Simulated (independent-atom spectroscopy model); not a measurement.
## In₂Pt₂O₇: ion backscattering

Material: In₂Pt₂O₇, density 9.689 g/cm³ (from a DFT-relaxed cell). Calculated for a thin film: kinematic factor at the mean atomic weight, Rutherford cross section in the laboratory frame with L'Ecuyer screening, area = atoms × cross section. Energy loss, isotope splitting and nuclear resonances are left out, resolution is ideal, and atoms about as light as the ion give no peak.

Conditions: 2.3 MeV ⁴He ions, scattering angle 150°.

| energy (keV) | assignment | relative intensity | kinematic factor | cross section (b/sr) |
| --- | --- | --- | --- | --- |
| 885 | O | 3.3 | 0.3848 | 0.0643 |
| 2019 | In | 39.7 | 0.8780 | 2.68 |
| 2130 | Pt | 100.0 | 0.9263 | 6.74 |

Q: How do the shares of the listed intensity compare with the atomic fractions?

A: Pt: 69.9 % of the intensity, 18.2 % of the atoms; In: 27.7 % of the intensity, 18.2 % of the atoms; O: 2.3 % of the intensity, 63.6 % of the atoms. The Rutherford cross section grows roughly as Z².
